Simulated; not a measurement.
Relaxed-ion elastic tensor of ScSi (CsCl type, space group No. 221) in GPa (Voigt order), the unnamed program at the PBEsol level (PAW); density 3.43 g/cm³, 17.68 Å³ per atom.

```
  2.6    135    135    0.0    0.0    0.0
  135    2.6    135    0.0    0.0    0.0
  135    135    2.6    0.0    0.0    0.0
  0.0    0.0    0.0  -52.2    0.0    0.0
  0.0    0.0    0.0    0.0  -52.2    0.0
  0.0    0.0    0.0    0.0    0.0  -52.2
```

Is the crystal mechanically stable?

No: the smallest eigenvalue of C is -132 GPa.

Space group Pm-3m (CsCl type). The cell is a constructed one: a structure type filled with these elements; neither database checked (COD, Materials Project) lists it. Whether it is the stable phase at ambient conditions was not checked. Symmetry was held in the PBEsol relaxation. At this level the phase is mechanically unstable. The run is not spin-polarised. As this level gives no gap, shear constants depend on the k-mesh and smearing (Fermi–Dirac, 0.1 eV here).

Potentials: the earlier of the program's two PAW sets. The files were generated under PBE; for other functionals the program regenerates the frozen cores, and for LDA and PBEsol the local potential too.
